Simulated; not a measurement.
A run. Input:

Input:
```yaml
crystal:
  lattice:
    - [2.7207593391, 0.0, 0.0]
    - [-1.3603796695, 2.3562467052, 0.0]
    - [0.0, 0.0, 4.2951606104]
  atoms:
    - { symbol: Ru, position: [0.3333333333, 0.6666666667, 0.25] }
    - { symbol: Ru, position: [0.6666666667, 0.3333333333, 0.75] }
kpoints:
  mp_grid: { grid: [17, 17, 10] }
  band_path:
    path:
      - [[0.0, 0.0, 0.0], [0.5, 0.0, 0.0], [0.3333333333, 0.3333333333, 0.0], [0.0, 0.0, 0.0], [0.0, 0.0, 0.5], [0.5, 0.0, 0.5], [0.3333333333, 0.3333333333, 0.5], [0.0, 0.0, 0.5]]  # Γ-M-K-Γ-A-L-H-A
      - [[0.5, 0.0, 0.5], [0.5, 0.0, 0.0]]  # L-M
      - [[0.3333333333, 0.3333333333, 0.5], [0.3333333333, 0.3333333333, 0.0]]  # H-K
    npoints: 12
basis: { xc_grid: 2 }
hamiltonian:
  xc: pbe
  pseudopotentials: { paw: { folder: ./paw }, kind: paw }
scf:
  n_extra_bands: 8
  convergence: { dr2_threshold: 0.0000000001 }
  occupations: { method: gaussian, width: 0.1 }
checkpoint: { write: metal.run }
output:
  forces: true
  stress: true
  eigenvalues: true
  cutoff_correction: 700 eV
  dos:
    e_range: [-15.0, 12.0]
    de: 0.05
    nscf_kmesh: { grid: [26, 26, 15] }
    projected: { site_lists: { cell: [Ru] } }
```

Output (shortened):

```
Pseudopotential: Ru, paw, valence charge 16
Functional definition: PBE
Crystal: 2 atoms, lattice volume = 27.535 Å³
Basis set: ecut = 420 eV, 537 PW (Γ), exchange–correlation on 40×40×60 points (8 copies of the dense FFT grid, shifted against one another)
Bands: 24, of which v1, the nominal top of the filled ones, is band 16 counted from 1 (15 counted from 0)
Symmetry: 24 space group operations
Space group: P63/mmc (ITA 194), of the structure as read, at distance tolerance 3.0e-5 Å
k-points: 198 of 2890
SCF iter   1: F=—  HF=-11758.730572 eV  |F-HF|=—  |Δ(HF+E_count)|=         —  Δρ=1.22e-1  dr2=3.98e0  ethr=3.10e-3  ⟨swp⟩=5.0  Hψ=19933  notcnv=0  defer=20
preconditioner: auto → none
SCF iter   2: F=—  HF=-11757.885431 eV  |F-HF|=—  |Δ(HF+E_count)|=   8.45e-1  Δρ=7.14e-2  dr2=1.36e0  ethr=3.10e-3  ⟨swp⟩=2.9  Hψ=9048  notcnv=0  defer=621
SCF iter   3: F=—  HF=-11757.465875 eV  |F-HF|=—  |Δ(HF+E_count)|=   4.20e-1  Δρ=4.48e-3  dr2=3.19e-3  ethr=3.10e-3  ⟨swp⟩=2.1  Hψ=6799  notcnv=0  defer=621
SCF iter   4: F=—  HF=-11757.466149 eV  |F-HF|=—  |Δ(HF+E_count)|=   2.74e-4  Δρ=4.27e-4  dr2=1.41e-5  ethr=9.98e-6  ⟨swp⟩=2.4  Hψ=9155  notcnv=0  defer=585
SCF iter   5: F=—  HF=-11757.466131 eV  |F-HF|=—  |Δ(HF+E_count)|=   1.80e-5  Δρ=1.23e-4  dr2=2.73e-6  ethr=4.40e-8  ⟨swp⟩=2.7  Hψ=7289  notcnv=0  defer=585
SCF iter   6: F=—  HF=-11757.466130 eV  |F-HF|=—  |Δ(HF+E_count)|=   7.17e-7  Δρ=2.59e-5  dr2=9.09e-8  ethr=8.53e-9  ⟨swp⟩=2.2  Hψ=6623  notcnv=0  defer=585
SCF iter   7: F=—  HF=-11757.466130 eV  |F-HF|=—  |Δ(HF+E_count)|=   3.62e-8  Δρ=2.80e-6  dr2=1.19e-9  ethr=2.84e-10  ⟨swp⟩=2.7  Hψ=7620  notcnv=0  defer=585
SCF iter   8: F=-11757.466130 eV  HF=-11757.466130 eV  |F-HF|=7.28e-12  |Δ(HF+E_count)|=  1.66e-10  Δρ=1.42e-7  dr2=2.21e-12  ethr=1.00e-12  ⟨swp⟩=9.1  Hψ=21613  notcnv=0
SCF 1 converged in 8 iterations: F = -11757.466130 eV  dr2 = 2.21e-12
NSCF: frozen V_eff on 111 k-points
NSCF: frozen V_eff on 560 k-points
SCF converged after 8 iterations
Free energy (F): -11757.466130 eV
Harris-Foulkes:  -11757.466130 eV  (|F-HF|=7.28e-12)
Internal energy: -11757.454356 eV  (E = F + TS)
E sigma→0 (E₀):  -11757.460243 eV
Entropy (-TS):   -0.011774 eV (-5.887 meV/atom)
Estimated correction to a cutoff of 700 eV: -0.005985 eV
Fermi energy:    22.943618 eV
--- Per-component energies (eV) ---
  E_band       = -124.001204
  E_kinetic    = 919.502533
  E_local      = -2568.543615  (includes V_loc(G=0)·N_el)
  E_nonlocal   = 824.769671
  E_hartree    = 850.941874
  E_xc         = -339.884583
  E_vxc        = -429.810745  (∫ρ·V_xc dr)
  E_paw        = -7002.836200  (= ΣΔE_a)
  E_vpaw       = -571.804131  (= ΣTr[D̂ρ^β])
  E_aug_tail   = 0.001256  (compensation charges beyond the density's cutoff)
  E_ewald      = -4441.405292
  E_smearing   = -0.011774  (= −TS)
  E_closure    = 0.000000  (closes the sum)
  Σ components = -11757.466130   (vs F -11757.466130, Δ=0.00e0)
  [band-id]    e_kinetic+e_local+e_nonlocal+2·e_hartree+e_vxc+e_vpaw+e_augmentation_tail = -124.001284   (vs E_band -124.001204, Δ=-8.09e-5)
--- Forces (eV/Å), atoms counted from 1 ---
  atom   1  Ru     0.00000000     0.00000000     0.00000000
  atom   2  Ru     0.00000000     0.00000000     0.00000000
  max |Σ_I F_I| component: 4.63e-18 eV/Å
--- Stress (GPa, compression-positive) ---
       -0.006788       0.000000       0.000000
        0.000000      -0.006788       0.000000
        0.000000       0.000000      -0.003122
  P = ⅓ Tr σ = -0.0056 GPa (-0.056 kbar)
--- Band table (eV; the first three rows and the last of 198) ---
  k-point 0: bands = ["-50.1887", "-49.9932", "-20.6474", "-19.7589", "-19.7589", "-19.5938", "-19.5938", "-19.5466", "15.0206", "16.8274", "20.3753", "20.3753", "20.5740", "21.0469", "21.0469", "21.5438", "21.5438", "24.0835", "24.0835", "24.2278", …
  k-point 1: bands = ["-50.1840", "-49.9981", "-20.6217", "-19.7549", "-19.7549", "-19.5978", "-19.5978", "-19.5749", "15.1318", "16.8640", "20.3056", "20.3056", "20.5184", "20.9806", "20.9806", "21.7004", "21.7004", "23.8490", "24.0904", "24.0904", …
  k-point 2: bands = ["-50.1703", "-50.0122", "-20.5465", "-19.7433", "-19.7433", "-19.6564", "-19.6097", "-19.6097", "15.4529", "16.9620", "20.1839", "20.1839", "20.3703", "20.8081", "20.8081", "22.0741", "22.0741", "22.9330", "24.0817", "24.0817", …
  k-point 197: bands = ["-49.9803", "-49.9803", "-20.4246", "-20.4246", "-20.1537", "-20.1537", "-19.7381", "-19.7381", "18.2305", "18.2305", "18.9585", "18.9585", "20.2455", "20.2455", "21.7969", "21.7969", "24.1458", "24.1458", "30.9017", "30.9017", …
```

Cost: very roughly 21 core-seconds on shared cores.

Space group P6_3/mmc (hcp (Mg type)). The PBE relaxation kept the symmetry of its start. The run is not spin-polarised. Scalar-relativistic: spin–orbit coupling is off unless named, which matters more the heavier the elements.

Potentials: the earlier of the program's two PAW sets.

The program is a plane-wave DFT code.
